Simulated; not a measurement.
With DFT-PBEsol with PAW potentials, MoPd in the CsCl type structure (Pm-3m) relaxes to a = 3.120 Å. Against the elements it lies at 0.46 eV/atom, with no fitted shifts.

Electronic character: metallic (no gap). Gap from PBEsol with spin–orbit coupling: none (metallic).

An equation-of-state fit gives a bulk modulus of 239 GPa. The relaxed-ion elastic constants in GPa are C11 = 74.8, C12 = 320, C44 = 110. The highest mode at Γ lies at 68 cm⁻¹.

The start of the workflow was typed in or built on a structure type; neither database checked (COD, Materials Project) lists it. Whether it is the stable phase at ambient conditions was not checked. The cell was relaxed with PBEsol under the symmetry of its start. At this level the phase is mechanically unstable. The run is not spin-polarised. Its formation energy is positive at this level, so the cell may be metastable or incomplete. As this level gives no gap, shear constants depend on the k-mesh and smearing (Fermi–Dirac, 0.1 eV here). As this level gives no gap, phonon frequencies hold no LO–TO term and depend on the k-mesh and smearing (Fermi–Dirac, 0.1 eV here). The references are the lowest solids computed at this level, not always the standard phases. Spin–orbit coupling is left out wherever it is not named.

Potentials: the earlier of the program's two PAW sets. The files were generated under PBE; for other functionals the program regenerates the frozen cores, and for LDA and PBEsol the local potential too.
